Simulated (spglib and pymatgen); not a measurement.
Film: CaSe, Fm-3m (No. 225), a = b = c = 5.9405 Å, α = β = γ = 90.00°.

Substrate: CaF2, Fm-3m (No. 225), a = b = c = 5.5160 Å, α = β = γ = 90.00°; face (001).

How well do low-index faces of CaSe match CaF2 (001)? Give a small common cell within about 3 % in length and 1 % in angle.

One answer among several that fit: lattice matching after Zur and McGill, cells up to 250 Å², about 3 % in length and 1 % in angle, strain as put on the film; geometry alone, chemistry at the interface ignored.

| film face | film meshes | substrate meshes | area (Å²) | side 1 (Å) | side 2 (Å) | angle (°) | strain 1 (%) | strain 2 (%) |
|---|---|---|---|---|---|---|---|---|
| (001) | 8 | 9 | 136.9 | 11.70 | 11.70 | 90.0 | -1.5 | -1.5 |
| (110) | none | – | – | – | – | – | – | – |
| (111) | 15 | 15 | 228.2 | 12.33 | 19.50 | 71.6 | -2.1 | +1.3 |
| (211) | none | – | – | – | – | – | – | – |

CaF2: Structure: Materials Project mp-2741, relaxed with DFT.

Structure: Materials Project mp-1415, relaxed with DFT. By spglib and pymatgen, symprec 0.01 Å.
